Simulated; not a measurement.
### Question
TiBr$_{2}$ (CdI2 type, P-3m1) is relaxed with the unnamed program at the r²SCAN+D4 level (PAW). What lattice parameters of the conventional cell result?

### Answer
a = 3.508 Å, c = 6.660 Å.

### Question
Give the free coordinates with the occupied sites.

### Answer
In one choice of origin and axes:

```tsv
atom	site	symmetry	x	y	z
Br	2d	3m.	0.3333	0.6667	0.2491
Ti	1a	-3m.	0.0000	0.0000	0.0000
```

### Question
Is it a metal or does it have a gap at this level?

### Answer
No gap at this level.

The workflow started from an entry of the Crystallography Open Database (COD). Whether it is the stable phase at ambient conditions was not checked. The cell was relaxed with r²SCAN+D4 under the symmetry of its start; its stability against distortions is not shown here. No spin polarisation was allowed. The volume lies over 15 % below that of the usual cell of this phase: another minimum, or an error of the functional. Spin–orbit coupling is left out wherever it is not named.

Potentials: the later of the program's two PAW sets.
